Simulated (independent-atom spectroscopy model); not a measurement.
# Cs₂NaScF₆: neutron scattering length density

Material: Cs₂NaScF₆, density 4.09 g/cm³ (from a DFT-relaxed cell). Computed from tabulated neutron scattering lengths and cross sections; absorption goes as the wavelength, and magnetic scattering is left out.

Wavelength 1.54 Å.

* Scattering length density: 3.33 × 10⁻⁶ Å⁻²
* Critical q: 0.0129 Å⁻¹
* Absorption coefficient: 0.406 cm⁻¹
* Incoherent coefficient: 0.0360 cm⁻¹
* N × coherent cross section (no crystal structure): 0.287 cm⁻¹
* 1/e length, absorption and incoherent: 22.6 mm
* X-ray scattering length density at Cu Kα (rₑNΣf₁, Henke): 30.3 × 10⁻⁶ Å⁻²
